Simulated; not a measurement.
CaH₂Si₂:
```yaml
crystal:
  lattice:
    - [3.24471, 0.00000, 0.00000]
    - [-1.62236, 2.81000, 0.00000]
    - [0.00000, 0.00000, 41.00000]
  atoms:
    - { symbol: H, position: [0.33333, 0.66667, 0.40798] }
    - { symbol: Si, position: [0.33333, 0.66667, 0.44437] }
    - { symbol: Ca, position: [0.00000, 0.00000, 0.50000] }
    - { symbol: Si, position: [0.66667, 0.33333, 0.55563] }
    - { symbol: H, position: [0.66667, 0.33333, 0.59202] }
```
The layer is periodic in x and y and isolated along z.

Relaxed with r²SCAN+D4.

### Question
Decompose the optical modes at Γ and say which are infrared and Raman allowed.

### Answer
Point group -3m: 2A1g + 2A2u + 2Eg + 2Eu. Infrared: A2u, Eu. Raman: A1g, Eg.

### Question
Assign frequencies (DFPT, r²SCAN+D4 in a plane-wave PAW code).

### Answer
Eg 110, Eu 168, A1g 213, A2u 304, Eu 498, Eg 508, A1g 2175, A2u 2175 cm⁻¹.

Space group P-3m1 (H-capped MSi2 (111) trilayer-type). The layer was typed in or built on a layer type; whether it exists free-standing was not checked. The r²SCAN+D4 relaxation kept the symmetry of its start; its stability against distortions is not shown here. As this level gives no gap, phonon frequencies hold no LO–TO term and depend on the k-mesh and smearing (Fermi–Dirac, 0.1 eV here).

Potentials: the later of the program's two PAW sets.
